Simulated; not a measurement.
# RaF2 (fluorite structure), explained

**What was measured.** A cell as deposited of cubic RaF2 (space group Fm-3m), temperature not stated, from the Crystallography Open Database (1963), has a = 6.368 Å and 21.52 Å³/atom.

Method: r²SCAN, scalar-relativistic; no spin polarisation; PAW, 600 eV, 6×6×6 k-mesh, Gaussian smearing of 0.05 eV. The datasets are the program's generated set soft_2.

The start was a prototype's sites filled with these elements; the Crystallography Open Database holds the compound in this structure.

The relaxed structure (symmetry read at 0.01 Å). It takes space group Fm-3m (No. 225, cubic). The conventional cell has a = 6.391 Å, b = 6.391 Å, c = 6.391 Å, α = 90.00°, β = 90.00°, γ = 90.00°. Ra (site symmetry m-3m) is surrounded by 8 F at 2.77 Å. F (site symmetry -43m) has 4 Ra at 2.77 Å as nearest neighbours. (Shells end 15 % past the nearest neighbour.)

Should it be a metal or an insulator?

Formal charges Ra²⁺, F⁻ balance and leave closed shells on every ion, so a band insulator is expected, and the gap is 6.61 eV.

What kind of gap is it?

It is indirect: 6.61 eV, against 6.78 eV for the smallest direct gap. Within 0.6 eV of the edges the projected states are 95 % F 2p at the top of the valence band and 84 % Ra 7s at the bottom of the conduction band. The lowest excitation takes an electron from F back to Ra, as in ionic insulators.

What fixes the bond lengths?

Shannon's ionic radii give a check on the bond lengths: Ra²⁺ with 8 neighbours 1.48 Å + F⁻ 1.31 Å = 2.79 Å against a computed mean of 2.77 Å. Sums and bonds agree within 3 %, so ion sizes set the bond lengths.

How ionic is it?

Bader charges against formal ones: Ra +1.75 (+2), F −0.88 (−1). The cations give up 88 % of the formal charge; Bader charges stay under formal ones because the anions' density reaches into the cations' basins, though a share this high marks a strongly ionic bond.

How stiff is it, in energy terms?

B0·V0 = 55.3 GPa × 21.75 Å³ = 7.51 eV/atom sets the scale: near the minimum ΔE ≈ ½ B0 V0 x², with x = V/V0 − 1, and a pressure of 0.6 GPa squeezes the volume by about 1 %. At the ends of the curve: x = −4.0 % predicts 6.0 meV/atom and the run gives 6.5; x = +7.0 % predicts 18.3 meV/atom and the run gives 16.1. Compression costs more and expansion less than the parabola says, since the crystal stiffens as it shrinks; B0′ measures that.

Which Debye temperature follows from the elastic moduli?

K = 55 GPa and G = 22 GPa (Hill). With a density of 6.719 g/cm³ (mean mass 88.0 u, 21.75 Å³/atom), K = 55.3 and G = 22.13 GPa from the unrounded constants, v_l = √((K + 4G/3)/ρ) = 3550 m/s and v_t = √(G/ρ) = 1810 m/s. The mean [(1/v_l³ + 2/v_t³)/3]^(−1/3) is 2030 m/s, and θ_D = (ħ/k_B)(6π²/V)^(1/3) v_m ≈ 220 K, with V the volume an atom.

All results together:

- Volume: 21.75 Å³/atom
- Band gap: 6.61 eV
- Smallest direct gap: 6.78 eV
- Bader charges: Ra 1.75; F -0.88 e
- Formation energy from the elements (0 K, uncorrected): -4.07 eV/atom
- Bulk modulus (Birch–Murnaghan): 55 GPa
- Pressure derivative B0′: 4.7
- Shear modulus (Hill): 22 GPa
- Young's modulus: 59 GPa
- Poisson's ratio: 0.32
- Elastically stable: yes

**Against experiment.** r²SCAN gives 6.391 Å and 21.75 Å³/atom, +1.1 % in volume (+0.4 % in length) from the database's cell. The static lattice lacks zero-point motion and thermal expansion, roughly 1.0 to 2.6 % in volume at 300 K (room temperature assumed) by Grüneisen's rule, γ·3k_BT/(B0·V0) with γ of 1 to 2.5, so this level's own overestimate is larger than the figure, nearer 2 to 4 %.

Semilocal functionals underestimate band gaps, commonly by a third or more. For elements this heavy, spin–orbit coupling would shift levels and gaps; it isn't included here.

Wall-clock times with 3 atoms in the input, where recorded: r2SCAN single point (6 runs), 1.7 to 8.2 s each; r2SCAN elastic-constant run, 25 s. They ran on 4 threads of Intel Xeon Platinum 8375C (Ice Lake). Launch command: `dft run input.yaml --threads 4 --pin off --max-ram 8192MiB --backend cpu --events-out ev --progress --plain --runs-dir out`. Each time covers all that its run computed. The hosts were shared, and the program was a development build.
